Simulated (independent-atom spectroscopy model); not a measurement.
# Ion backscattering of LaSb₁₂Ru₄

Material: LaSb₁₂Ru₄, density 8.177 g/cm³ (from a DFT-relaxed cell). Calculated for a thin film: kinematic factor at the mean atomic weight, Rutherford cross section in the laboratory frame with L'Ecuyer screening, area = atoms × cross section. Energy loss, isotope splitting and nuclear resonances are left out, resolution is ideal, and atoms about as light as the ion give no peak.

Input settings:

```yaml
task: "rbs"
elements: ["La", "Sb", "Ru"]
counts: [1, 12, 4]
density: 8.177   # g/cm^3
ion: "He"
ion_energy: 2.0   # MeV
scattering_angle: 165   # deg
```

Conditions: 2 MeV ⁴He ions, scattering angle 165°.

| energy (keV) | assignment | relative intensity | kinematic factor | cross section (b/sr) |
| --- | --- | --- | --- | --- |
| 1711 | Ru | 24.8 | 0.8557 | 2.57 |
| 1757 | Sb | 100.0 | 0.8787 | 3.45 |
| 1786 | La | 10.4 | 0.8929 | 4.30 |
